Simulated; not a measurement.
Here is the system:

NbO$_{2}$:
```yaml
crystal:
  lattice:
    - [4.96781, 0.00000, 0.00000]
    - [0.00000, 4.96781, 0.00000]
    - [0.00000, 0.00000, 2.91216]
  atoms:
    - { symbol: Nb, position: [0.50000, 0.50000, 0.50000] }
    - { symbol: Nb, position: [0.00000, 0.00000, 0.00000] }
    - { symbol: O, position: [0.71131, 0.71131, 0.00000] }
    - { symbol: O, position: [0.28869, 0.28869, 0.00000] }
    - { symbol: O, position: [0.78869, 0.21131, 0.50000] }
    - { symbol: O, position: [0.21131, 0.78869, 0.50000] }
```

This is the PBE-relaxed structure.

Problem. All from plane-wave PAW PBE, unless another level is named. Predict the electronic character.

Solution. metallic (no gap).

Problem. And the density of states at the Fermi level?

Solution. 0.54 states/eV per atom (mean over ±0.08 eV).

Problem. What about the formation energy from the elements (no fitted shifts)?

Solution. -2.49 eV/atom.

Space group P4_2/mnm (rutile). Its axis ratio c/a = 0.59 departs by over 6 % from that of the usual cell of this phase: another minimum, or an error of the functional. The PBE relaxation kept the symmetry of its start; its stability against distortions is not shown here. No spin polarisation was allowed. The references are the lowest solids computed at this level, not always the standard phases (solids in place of the gases). Scalar-relativistic: spin–orbit coupling is off unless named, which matters more the heavier the elements.

Potentials: the later of the program's two PAW sets.
